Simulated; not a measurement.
In started on a Si site in β-Si3N4, 42 atoms, charge −1

Computed with an electronic-structure code, DFT, PBEsol, PAW, plane waves.

Input:

```yaml
crystal:
  lattice:
    - [7.624715, 0.000000, 0.000000]
    - [-3.812357, 6.603197, 0.000000]
    - [0.000000, 0.000000, 8.731299]
  atoms:
    - { symbol: Si, position: [0.176120, 0.772359, 0.081542] }
    - { symbol: Si, position: [0.169119, 0.761603, 0.420707] }
    - { symbol: Si, position: [0.171562, 0.772009, 0.751200] }
    - { symbol: Si, position: [0.231320, 0.405129, 0.083978] }
    - { symbol: Si, position: [0.235703, 0.407329, 0.751356] }
    - { symbol: Si, position: [0.592039, 0.823013, 0.084044] }
    - { symbol: Si, position: [0.594799, 0.826375, 0.416122] }
    - { symbol: Si, position: [0.595891, 0.829217, 0.752499] }
    - { symbol: Si, position: [0.823976, 0.229791, 0.247870] }
    - { symbol: Si, position: [0.823812, 0.236075, 0.580701] }
    - { symbol: Si, position: [0.825722, 0.230339, 0.917345] }
    - { symbol: Si, position: [0.772119, 0.594999, 0.249940] }
    - { symbol: Si, position: [0.772646, 0.595914, 0.581098] }
    - { symbol: Si, position: [0.769395, 0.596475, 0.919542] }
    - { symbol: Si, position: [0.410131, 0.175740, 0.248409] }
    - { symbol: Si, position: [0.404372, 0.171403, 0.581637] }
    - { symbol: Si, position: [0.405113, 0.175170, 0.919550] }
    - { symbol: In, position: [0.233459, 0.411190, 0.415613] }
    - { symbol: N, position: [0.332574, 0.662605, 0.083551] }
    - { symbol: N, position: [0.330010, 0.664749, 0.415155] }
    - { symbol: N, position: [0.329514, 0.662721, 0.751468] }
    - { symbol: N, position: [0.667563, 0.332092, 0.253104] }
    - { symbol: N, position: [0.663428, 0.332063, 0.583400] }
    - { symbol: N, position: [0.666277, 0.332461, 0.916307] }
    - { symbol: N, position: [0.331239, 0.027223, 0.080277] }
    - { symbol: N, position: [0.332767, 0.029460, 0.421172] }
    - { symbol: N, position: [0.336528, 0.033408, 0.750844] }
    - { symbol: N, position: [0.965617, 0.294574, 0.083497] }
    - { symbol: N, position: [0.967927, 0.298517, 0.419468] }
    - { symbol: N, position: [0.962762, 0.304880, 0.754632] }
    - { symbol: N, position: [0.693684, 0.666551, 0.088750] }
    - { symbol: N, position: [0.697875, 0.670704, 0.414313] }
    - { symbol: N, position: [0.696364, 0.667771, 0.750003] }
    - { symbol: N, position: [0.671950, 0.975103, 0.247415] }
    - { symbol: N, position: [0.668604, 0.973143, 0.584864] }
    - { symbol: N, position: [0.670201, 0.971998, 0.917364] }
    - { symbol: N, position: [0.029916, 0.702765, 0.248894] }
    - { symbol: N, position: [0.028197, 0.697358, 0.580966] }
    - { symbol: N, position: [0.029747, 0.700800, 0.919844] }
    - { symbol: N, position: [0.294058, 0.323705, 0.253375] }
    - { symbol: N, position: [0.294760, 0.325028, 0.584943] }
    - { symbol: N, position: [0.301002, 0.331405, 0.919687] }
  symmetry: { detect: false }
kpoints:
  mp_grid: { grid: [1, 1, 1], shift: [0.25, 0.25, 0.25] }
hamiltonian:
  xc: pbesol
total_charge: -1
scf:
  occupations: { method: fermi_dirac, width: 0.01 }
relax:
  f_tol: 0.03
  max_steps: 80
  escape_saddle: false
  adjacent_minimum: "off"
output:
  forces: true
  eigenvalues: true
  populations: true
  charged_corrections: { epsilon: 8 }
```

Command:

```sh
dft run in.yaml --threads 2 --pin off --max-ram 20900MiB --runs-dir r --events-out ev --progress --plain --backend cuda --devices 0, --max-vram 18GiB
```

Output (machine lines and repeated set-up lines are left out; […] marks rows cut from tables):

```
Pseudopotentials: kind: paw
Functional definition: PBEsol
  exchange = pbesol_x
  correlation = pbesol_c
Crystal: 42 atoms, lattice volume = 439.599 Å³
Basis set: ecut = 420 eV, 8663 PW (Γ), exchange–correlation on 108×108×120 points (8 copies of the dense FFT grid, shifted against one another)
Bands: 143, of which v1, the nominal top of the filled ones, is band 101 counted from 1 (100 counted from 0)
Symmetry: 1 space group operations
k-points: 1
Non-local potential: Si, projectors of the file, l = 0: 2, l = 1: 2, l = 2: 2
Non-local potential: In, projectors of the file, l = 0: 2, l = 1: 2, l = 2: 2, l = 3: 2
Non-local potential: N, projectors of the file, l = 0: 2, l = 1: 2, l = 2: 1
PAW form: soft (Blöchl's): semilocal exchange-correlation on the pseudo side does not see the compensation charge
PAW frozen core: Si, regenerated for the run's functional, and the local potential with it (the file was generated under x = pbe(κ = 0.804, μ = 0.2195149727645171), c = pbe(β = 0.06672455060314922))
PAW frozen core: In, regenerated for the run's functional, and the local potential with it (the file was generated under x = pbe(κ = 0.804, μ = 0.2195149727645171), c = pbe(β = 0.06672455060314922))
PAW frozen core: N, regenerated for the run's functional, and the local potential with it (the file was generated under x = pbe(κ = 0.804, μ = 0.2195149727645171), c = pbe(β = 0.06672455060314922))
PAW one-centre angular grid: Si, 110 points (default); XC on 64 Gauss nodes
PAW one-centre angular grid: In, 590 points (default); XC on 64 Gauss nodes
PAW one-centre angular grid: N, 110 points (default); XC on 64 Gauss nodes
Initial density: superposition of atomic densities (neutral atoms scaled as one to the charged cell's electrons: chi_scale 0, normalization atom), corrected by the library's trained network
Initial wavefunctions: pseudopotential atomic-orbital guess
Functional: x = pbesol(κ = 0.804, μ = 0.12345679012345678), c = pbesol(β = 0.046)
SCF iter   1: F=—  HF=-25204.460461 eV  |F-HF|=—  |Δ(HF+E_count)|=         —  Δρ=1.68e-2  dr2=1.22e0  ethr=1.77e-3  ⟨swp⟩=6.0  Hψ=678  notcnv=0  defer=24
preconditioner: auto → Resta (q_TF=auto, 2.397 Å⁻¹)  ε∞=4.1  [insulator: Δε(μ)=4.423 eV  Ē_g=14.261 eV  σ=0.010 eV  W_gap=1.00  n_scr=108 (ndim 8)  ℏωp=25.2 eV  f_vac=0.037  D(μ)=0.00/eV (n_scr^D=0)  ε∞_Penn≈4.1]
SCF iter   2: F=—  HF=-25204.091411 eV  |F-HF|=—  |Δ(HF+E_count)|=   3.69e-1  Δρ=3.08e-3  dr2=5.23e-2  ethr=6.02e-4  ⟨swp⟩=3.0  Hψ=265  notcnv=0  defer=35
SCF iter   3: F=—  HF=-25204.082084 eV  |F-HF|=—  |Δ(HF+E_count)|=   9.33e-3  Δρ=1.46e-3  dr2=1.14e-2  ethr=2.59e-5  ⟨swp⟩=2.0  Hψ=192  notcnv=0  defer=35
SCF iter   4: F=—  HF=-25204.080935 eV  |F-HF|=—  |Δ(HF+E_count)|=   1.15e-3  Δρ=3.50e-4  dr2=6.98e-4  ethr=5.65e-6  ⟨swp⟩=2.0  Hψ=176  notcnv=0  defer=35
SCF iter   5: F=—  HF=-25204.081054 eV  |F-HF|=—  |Δ(HF+E_count)|=   1.19e-4  Δρ=1.66e-4  dr2=1.57e-4  ethr=3.46e-7  ⟨swp⟩=2.0  Hψ=236  notcnv=0  defer=35
SCF iter   6: F=—  HF=-25204.081142 eV  |F-HF|=—  |Δ(HF+E_count)|=   8.83e-5  Δρ=6.11e-5  dr2=2.53e-5  ethr=7.76e-8  ⟨swp⟩=2.0  Hψ=201  notcnv=0  defer=35
SCF iter   7: F=-25204.081171 eV  HF=-25204.081167 eV  |F-HF|=4.30e-6  |Δ(HF+E_count)|=   2.41e-5  Δρ=2.02e-5  dr2=3.04e-6  ethr=1.11e-8  ⟨swp⟩=15.0  Hψ=864  notcnv=0
SCF 1 converged in 7 iterations: F = -25204.081171 eV  dr2 = 3.04e-6
  greatest PAW one-centre occupation: 0.989 electrons in one spin orbital (limit 2), on the In atom at site 17 (counted from 0), in its partial waves of l = 2
relax step   1: F+E_penalty+E_count = -25204.08117088 eV  Δ(F+E_penalty+E_count) = +0.000e0 eV  max|allowed force component| = 1.646e1 eV/Å  Δτ_max = 0.0000 Å  (7 SCF iters, dr2 threshold 2.25e-5 eV, accepted)
Initial density: handed on by an earlier stage of this run
Initial wavefunctions: those handed on with the density
iter 1 solved again at ethr=4.84e-4 eV; its pass at ethr=3.10e-3 eV (dr2=9.78e-1 eV) is discarded
SCF iter   1: F=—  HF=-25210.380655 eV  |F-HF|=—  |Δ(HF+E_count)|=         —  Δρ=1.51e-2  dr2=9.91e-1  ethr=4.84e-4  ⟨swp⟩=1.0  Hψ=624  notcnv=0  defer=29
preconditioner: auto → Resta (q_TF=auto, 2.397 Å⁻¹)  ε∞=4.1  [insulator: Δε(μ)=4.796 eV  Ē_g=14.409 eV  σ=0.010 eV  W_gap=1.00  n_scr=108 (ndim 8)  ℏωp=25.2 eV  f_vac=0.035  D(μ)=0.00/eV (n_scr^D=0)  ε∞_Penn≈4.1]
SCF iter   2: F=—  HF=-25210.103239 eV  |F-HF|=—  |Δ(HF+E_count)|=   2.77e-1  Δρ=7.22e-3  dr2=2.05e-1  ethr=4.84e-4  ⟨swp⟩=3.0  Hψ=190  notcnv=0  defer=29
SCF iter   3: F=—  HF=-25210.034514 eV  |F-HF|=—  |Δ(HF+E_count)|=   6.87e-2  Δρ=1.71e-3  dr2=9.67e-3  ethr=1.02e-4  ⟨swp⟩=2.0  Hψ=189  notcnv=0  defer=35
SCF iter   4: F=—  HF=-25210.033116 eV  |F-HF|=—  |Δ(HF+E_count)|=   1.40e-3  Δρ=4.66e-4  dr2=8.84e-4  ethr=4.79e-6  ⟨swp⟩=2.0  Hψ=239  notcnv=0  defer=35
SCF iter   5: F=—  HF=-25210.033064 eV  |F-HF|=—  |Δ(HF+E_count)|=   5.21e-5  Δρ=1.10e-4  dr2=5.93e-5  ethr=4.95e-8  ⟨swp⟩=14.0  Hψ=989  notcnv=0
[…]
SCF 2 converged in 6 iterations: F = -25210.033066 eV  dr2 = 7.21e-6
  greatest PAW one-centre occupation: 0.986 electrons in one spin orbital (limit 2), on the In atom at site 17 (counted from 0), in its partial waves of l = 2
relax step   2: F+E_penalty+E_count = -25210.03306562 eV  Δ(F+E_penalty+E_count) = -5.952e0 eV  max|allowed force component| = 4.279e0 eV/Å  Δτ_max = 0.1953 Å  (6 SCF iters, dr2 threshold 1.00e-4 eV, accepted)
[…]
preconditioner: auto → Resta (q_TF=auto, 2.397 Å⁻¹)  ε∞=4.0  [insulator: Δε(μ)=4.995 eV  Ē_g=14.437 eV  σ=0.010 eV  W_gap=1.00  n_scr=108 (ndim 8)  ℏωp=25.2 eV  f_vac=0.035  D(μ)=0.00/eV (n_scr^D=0)  ε∞_Penn≈4.0]
[…]
relax step   3: F+E_penalty+E_count = -25211.02581866 eV  Δ(F+E_penalty+E_count) = -9.928e-1 eV  max|allowed force component| = 6.275e-1 eV/Å  Δτ_max = 0.1212 Å  (6 SCF iters, dr2 threshold 1.00e-4 eV, accepted)
preconditioner: auto → Resta (q_TF=auto, 2.397 Å⁻¹)  ε∞=4.0  [insulator: Δε(μ)=4.978 eV  Ē_g=14.441 eV  σ=0.010 eV  W_gap=1.00  n_scr=108 (ndim 8)  ℏωp=25.2 eV  f_vac=0.035  D(μ)=0.00/eV (n_scr^D=0)  ε∞_Penn≈4.0]
relax step   4: F+E_penalty+E_count = -25211.07065675 eV  Δ(F+E_penalty+E_count) = -4.484e-2 eV  max|allowed force component| = 3.800e-1 eV/Å  Δτ_max = 0.0781 Å  (5 SCF iters, dr2 threshold 2.46e-5 eV, accepted)
preconditioner: auto → Resta (q_TF=auto, 2.397 Å⁻¹)  ε∞=4.0  [insulator: Δε(μ)=4.952 eV  Ē_g=14.427 eV  σ=0.010 eV  W_gap=1.00  n_scr=108 (ndim 8)  ℏωp=25.2 eV  f_vac=0.035  D(μ)=0.00/eV (n_scr^D=0)  ε∞_Penn≈4.0]
relax step   5: F+E_penalty+E_count = -25211.06625436 eV  Δ(F+E_penalty+E_count) = +4.402e-3 eV  max|allowed force component| = 7.177e-1 eV/Å  Δτ_max = 0.0386 Å  (5 SCF iters, dr2 threshold 9.03e-6 eV, rejected (line search))
preconditioner: auto → Resta (q_TF=auto, 2.397 Å⁻¹)  ε∞=4.0  [insulator: Δε(μ)=4.983 eV  Ē_g=14.430 eV  σ=0.010 eV  W_gap=1.00  n_scr=108 (ndim 8)  ℏωp=25.2 eV  f_vac=0.035  D(μ)=0.00/eV (n_scr^D=0)  ε∞_Penn≈4.0]
[…]
SCF iter   5: F=—  HF=-25211.088808 eV  |F-HF|=—  |Δ(HF+E_count)|=   1.21e-4  Δρ=2.00e-5  dr2=2.15e-6  ethr=1.64e-8  ⟨swp⟩=2.0  Hψ=178  notcnv=0  defer=38
SCF iter   6: F=—  HF=-25211.088809 eV  |F-HF|=—  |Δ(HF+E_count)|=   5.61e-7  Δρ=9.03e-6  dr2=3.62e-7  ethr=1.06e-9  ⟨swp⟩=2.0  Hψ=197  notcnv=0  defer=38
SCF iter   7: F=-25211.088809 eV  HF=-25211.088809 eV  |F-HF|=1.88e-9  |Δ(HF+E_count)|=   5.99e-8  Δρ=3.58e-6  dr2=6.45e-8  ethr=4.95e-11  ⟨swp⟩=14.0  Hψ=827  notcnv=0
SCF 6 converged in 7 iterations: F = -25211.088809 eV  dr2 = 6.45e-8
  greatest PAW one-centre occupation: 0.985 electrons in one spin orbital (limit 2), on the In atom at site 17 (counted from 0), in its partial waves of l = 2
relax step   6: F+E_penalty+E_count = -25211.08880892 eV  Δ(F+E_penalty+E_count) = -1.815e-2 eV  max|allowed force component| = 1.211e-1 eV/Å  Δτ_max = 0.0192 Å  (7 SCF iters, accepted)
SCF iter   1: F=—  HF=-25211.095761 eV  |F-HF|=—  |Δ(HF+E_count)|=         —  Δρ=1.67e-3  dr2=9.37e-3  ethr=6.19e-5  ⟨swp⟩=3.0  Hψ=292  notcnv=0  defer=33
preconditioner: auto → Resta (q_TF=auto, 2.397 Å⁻¹)  ε∞=4.0  [insulator: Δε(μ)=4.980 eV  Ē_g=14.435 eV  σ=0.010 eV  W_gap=1.00  n_scr=108 (ndim 8)  ℏωp=25.2 eV  f_vac=0.035  D(μ)=0.00/eV (n_scr^D=0)  ε∞_Penn≈4.0]
SCF iter   2: F=—  HF=-25211.093194 eV  |F-HF|=—  |Δ(HF+E_count)|=   2.57e-3  Δρ=8.55e-4  dr2=2.40e-3  ethr=4.64e-6  ⟨swp⟩=2.0  Hψ=251  notcnv=0  defer=33
SCF iter   3: F=—  HF=-25211.091964 eV  |F-HF|=—  |Δ(HF+E_count)|=   1.23e-3  Δρ=1.64e-4  dr2=9.18e-5  ethr=1.19e-6  ⟨swp⟩=2.0  Hψ=187  notcnv=0  defer=33
SCF iter   4: F=—  HF=-25211.092298 eV  |F-HF|=—  |Δ(HF+E_count)|=   3.34e-4  Δρ=5.20e-5  dr2=9.15e-6  ethr=4.55e-8  ⟨swp⟩=2.0  Hψ=209  notcnv=0  defer=33
SCF iter   5: F=-25211.092298 eV  HF=-25211.092298 eV  |F-HF|=1.82e-7  |Δ(HF+E_count)|=   4.61e-8  Δρ=1.33e-5  dr2=8.49e-7  ethr=7.37e-10  ⟨swp⟩=14.0  Hψ=787  notcnv=0
SCF 7 converged in 5 iterations: F = -25211.092298 eV  dr2 = 8.49e-7
relax step   7: F+E_penalty+E_count = -25211.09229818 eV  Δ(F+E_penalty+E_count) = -3.489e-3 eV  max|allowed force component| = 2.886e-2 eV/Å  Δτ_max = 0.0260 Å  (5 SCF iters, dr2 threshold 1.49e-6 eV, accepted)
iter 1 solved again at ethr=4.24e-10 eV; its pass at ethr=3.10e-3 eV (dr2=8.57e-7 eV) is discarded
SCF iter   1: F=—  HF=-25211.091912 eV  |F-HF|=—  |Δ(HF+E_count)|=         —  Δρ=1.34e-5  dr2=8.54e-7  ethr=4.24e-10  ⟨swp⟩=1.0  Hψ=338  notcnv=0
preconditioner: auto → Resta (q_TF=auto, 2.397 Å⁻¹)  ε∞=4.0  [insulator: Δε(μ)=4.984 eV  Ē_g=14.434 eV  σ=0.010 eV  W_gap=1.00  n_scr=108 (ndim 8)  ℏωp=25.2 eV  f_vac=0.035  D(μ)=0.00/eV (n_scr^D=0)  ε∞_Penn≈4.0]
SCF iter   2: F=—  HF=-25211.092298 eV  |F-HF|=—  |Δ(HF+E_count)|=   3.86e-4  Δρ=7.55e-6  dr2=3.08e-7  ethr=4.23e-10  ⟨swp⟩=2.0  Hψ=211  notcnv=0
SCF iter   3: F=-25211.092298 eV  HF=-25211.092298 eV  |F-HF|=1.12e-8  |Δ(HF+E_count)|=   2.00e-7  Δρ=3.74e-6  dr2=7.57e-8  ethr=4.95e-11  ⟨swp⟩=4.0  Hψ=484  notcnv=0
SCF 8 converged in 3 iterations: F = -25211.092298 eV  dr2 = 7.57e-8
relax step   8: F+E_penalty+E_count = -25211.09229836 eV  Δ(F+E_penalty+E_count) = -1.790e-7 eV  max|allowed force component| = 2.887e-2 eV/Å  Δτ_max = 0.0000 Å  (3 SCF iters, accepted)
SCF converged after 3 iterations
Free energy (F): -25211.092298 eV
Harris-Foulkes:  -25211.092298 eV  (|F-HF|=1.12e-8)
Internal energy: -25211.092298 eV  (E = F + TS)
E sigma→0 (E₀):  -25211.092298 eV
Fermi energy:    10.666864 eV
--- Per-component energies (eV) ---
  E_band       = 189.645640
  E_kinetic    = 4280.313890
  E_local      = -7782.897519  (includes V_loc(G=0)·N_el)
  E_nonlocal   = 1893.834850
  E_hartree    = 2714.997070
  E_xc         = -2630.118009
  E_vxc        = -2797.783277  (∫ρ·V_xc dr)
  E_paw        = -15529.979451  (= ΣΔE_a)
  E_vpaw       = -833.821744  (= ΣTr[D̂ρ^β])
  E_aug_tail   = 0.002458  (compensation charges beyond the density's cutoff)
  E_ewald      = -8158.692392
  E_core_change = 1.446805  (= ΣΔE_core)
  E_smearing   = -0.000000  (= −TS)
  E_closure    = -0.000000  (closes the sum)
  E_deformation_potential = -16.656220  (in the stress; not in F)
  Σ components = -25211.092298   (vs F -25211.092298, Δ=0.00e0)
--- Forces (eV/Å), atoms counted from 1 ---
  atom   1  Si     0.00196496    -0.00230243     0.00797260
  atom   2  Si     0.00993786    -0.02886298     0.00338016
  atom   3  Si     0.00112333    -0.00122981    -0.00487040
  atom   4  Si    -0.00419433    -0.01088571     0.01154757
  atom   5  Si    -0.00479068    -0.00701654    -0.01097288
  atom   6  Si     0.00398217    -0.00119025     0.00088482
  atom   7  Si    -0.00689873    -0.01340751    -0.00000574
  atom   8  Si     0.00444790    -0.00277461     0.00091435
  atom   9  Si     0.01599199     0.00039711     0.00939950
  atom  10  Si     0.01699997     0.00546461    -0.01461462
  atom  11  Si    -0.00646295     0.00606164    -0.00098550
  atom  12  Si    -0.00580844     0.01605644     0.01546617
  atom  13  Si    -0.00434943     0.01323073    -0.01270817
  atom  14  Si    -0.00428949     0.00128134    -0.00479497
  atom  15  Si    -0.00335050     0.00171659     0.00830612
  atom  16  Si    -0.00868930     0.00648700    -0.00844229
  atom  17  Si     0.00905455     0.00307747    -0.00348886
  atom  18  In     0.00208667     0.02754161     0.00353318
  atom  19  N     -0.00184156    -0.00369915     0.01369849
  atom  20  N     -0.00166128     0.00446968    -0.00635455
  atom  21  N     -0.00076828    -0.00016476    -0.01158721
  atom  22  N      0.00666759    -0.01450122    -0.01709618
  atom  23  N      0.00602000    -0.01373694     0.01837154
  atom  24  N      0.00126945    -0.00671332     0.00262193
  atom  25  N     -0.00494207    -0.00111399     0.00241336
  atom  26  N     -0.00213785     0.01073975     0.00256666
  atom  27  N     -0.00330896     0.00082208     0.00054428
  atom  28  N      0.00634298    -0.00606385    -0.01299285
  atom  29  N      0.00348769     0.00915932     0.00411056
  atom  30  N      0.00468257    -0.00348140     0.01226778
  atom  31  N      0.00025534    -0.00659500    -0.01333684
  atom  32  N      0.00427029    -0.00833496    -0.00094390
  atom  33  N      0.00067467    -0.00784027     0.01757223
  atom  34  N      0.00015113     0.00678775    -0.01433364
  atom  35  N      0.00029777     0.00942717     0.01288001
  atom  36  N     -0.00338449     0.00260054    -0.00117865
  atom  37  N     -0.00628977     0.00469612    -0.00714740
  atom  38  N     -0.00503612     0.00419897     0.00352554
  atom  39  N      0.00083448    -0.00131525     0.00096068
  atom  40  N     -0.01498625     0.00204964    -0.00147612
  atom  41  N     -0.00856672    -0.00980866    -0.00251222
  atom  42  N      0.00120330     0.01490775    -0.00308326
  max |Σ_I F_I| component: 1.35e-4 eV/Å
--- Charged-cell corrections in eV (Makov–Payne, q = -1.000 e, ε = 8.000) ---
  F (periodic)     = -25211.092298  (uncorrected; the corrections below are reported, never added to it)
  E_corr1          = +0.333537  (monopole, q²α_M/2εL)
  F Makov-Payne    = -25210.758761  (F + E_corr1; no measured alignment; for a localised charge, not one spread in a band: unchecked)
--- Band table (eV) ---
  k-point 0: bands = ["-9.3411", "-8.9042", "-8.7868", "-8.6238", "-8.2938", "-8.0501", "-7.7325", "-7.5961", "-7.4197", "-7.3509", "-7.1573", "-7.0162", "-6.8265", "-6.6332", "-6.5593", "-6.4141", "-6.3154", "-6.2723", "-6.2489", "-6.2072", "-6.1347", "-6.0799", "-6.0321", "-5.9783", "-4.5286", "-4.4885", "-4.0965", "-4.0229", "-3.8730", "-1.2180", "-0.7421", "-0.6742", "-0.5753", "-0.2308", "-0. …
--- Relaxed structure (8 steps of the walk, 7 accepted, 0 SCFs on fresh bases) ---
  F+E_penalty+E_count = -25211.09229836 eV   max|allowed force component| = 2.887e-2 eV/Å
  atoms:
    - { symbol: Si, position: [0.17059597663235426, 0.7597907620341833, 0.08428456717098415] }
    - { symbol: Si, position: [0.17323073812244077, 0.7826238610783286, 0.4173158148730622] }
    - { symbol: Si, position: [0.1706419664877408, 0.7597722307283895, 0.7503063936533637] }
    - { symbol: Si, position: [0.22816238507357875, 0.3991686449402336, 0.07785679648244875] }
    - { symbol: Si, position: [0.22807656552868721, 0.3991118534921361, 0.7567884342323565] }
    - { symbol: Si, position: [0.589598360427445, 0.8243723399035575, 0.08289046710661621] }
    - { symbol: Si, position: [0.6004330277340235, 0.841401949547155, 0.4172788931389618] }
    - { symbol: Si, position: [0.5895936408732554, 0.8243149693599914, 0.7517233474087701] }
    - { symbol: Si, position: [0.8243496237028853, 0.23444869609988414, 0.24931099110108165] }
    - { symbol: Si, position: [0.8242377549725095, 0.23439893974337042, 0.5853044729127171] }
    - { symbol: Si, position: [0.8228704667116286, 0.23296689924816033, 0.9173087399356992] }
    - { symbol: Si, position: [0.7634020770342174, 0.5934786995703233, 0.24991558154920518] }
    - { symbol: Si, position: [0.763406797629163, 0.5934564909603386, 0.5845601044825173] }
    - { symbol: Si, position: [0.7647222942416181, 0.5924050609113928, 0.9172636402442834] }
    - { symbol: Si, position: [0.4102668615199, 0.17065167567406148, 0.2440438323841867] }
    - { symbol: Si, position: [0.41017679460280426, 0.17059802781444347, 0.5905584060940183] }
    - { symbol: Si, position: [0.40315044712847914, 0.16658374926565162, 0.9173123404019824] }
    - { symbol: In, position: [0.2503042587636942, 0.4130436173599716, 0.41733734202046013] }
    - { symbol: N, position: [0.32976540222130235, 0.6592235790903559, 0.08232376992562024] }
    - { symbol: N, position: [0.34717357099973417, 0.7114995331740137, 0.41720286636292225] }
    - { symbol: N, position: [0.32976374656622903, 0.6591569711953849, 0.7522703672545795] }
    - { symbol: N, position: [0.6673850728163591, 0.3356120375521413, 0.24699279351594636] }
    - { symbol: N, position: [0.6673065223218565, 0.3355829959368691, 0.5875773154296705] }
    - { symbol: N, position: [0.6623226220530554, 0.33223726729638836, 0.9173863537877458] }
    - { symbol: N, position: [0.3379500472794262, 0.018757072309717134, 0.08132925426159586] }
    - { symbol: N, position: [0.32591641044701397, 0.044320510617524386, 0.4173056611763777] }
    - { symbol: N, position: [0.33790901637859194, 0.01872303973546856, 0.7532822228422096] }
    - { symbol: N, position: [0.9684360044682454, 0.30497608806842397, 0.08227931361611375] }
    - { symbol: N, position: [0.945070718277316, 0.2898774083977974, 0.41734705645458253] }
    - { symbol: N, position: [0.9683382652426666, 0.30508327244684363, 0.7523489316662477] }
    - { symbol: N, position: [0.6992436551424472, 0.6719880112749468, 0.08258070057145686] }
    - { symbol: N, position: [0.6932860553480005, 0.670626866094928, 0.4172824111633777] }
    - { symbol: N, position: [0.6991917676996457, 0.6719025356999722, 0.7519760122591906] }
    - { symbol: N, position: [0.6737903158762442, 0.9729584695607678, 0.24489441034382553] }
    - { symbol: N, position: [0.673649041517521, 0.9728830375524882, 0.5896842461774241] }
    - { symbol: N, position: [0.6682305671286678, 0.9694913610861384, 0.9172805420983663] }
    - { symbol: N, position: [0.026005226669328585, 0.7044178643281174, 0.2507948872344953] }
    - { symbol: N, position: [0.026007447476402323, 0.7044020849001462, 0.5837456409302533] }
    - { symbol: N, position: [0.02604735470297692, 0.6960488180764839, 0.9172594752007244] }
    - { symbol: N, position: [0.31056325295878445, 0.31943408581815963, 0.22148868138507236] }
    - { symbol: N, position: [0.310222934229521, 0.3191086931302374, 0.613149095262623] }
    - { symbol: N, position: [0.2890669449922372, 0.31431392892511417, 0.9173038258868633] }
--- Löwdin populations: 42 sites ---
  site symbol       q [e]
     0     Si      2.5969
     1     Si      2.5985
[…]
    40      N      5.9983
    41      N      5.9749
  spilling = 0.013580 (of n_electrons = 202.000000)
```

Total energies depend on the potentials used, so only differences within one code and one set of settings carry meaning.

One k point and one spin start were run, so the state needn't be the lowest, and an added charge can sit in a band of the host.

Time: 24 s of wall time on one NVIDIA H100 with 2 processor threads, on a host shared with other runs; peak host memory 1.3 GiB.
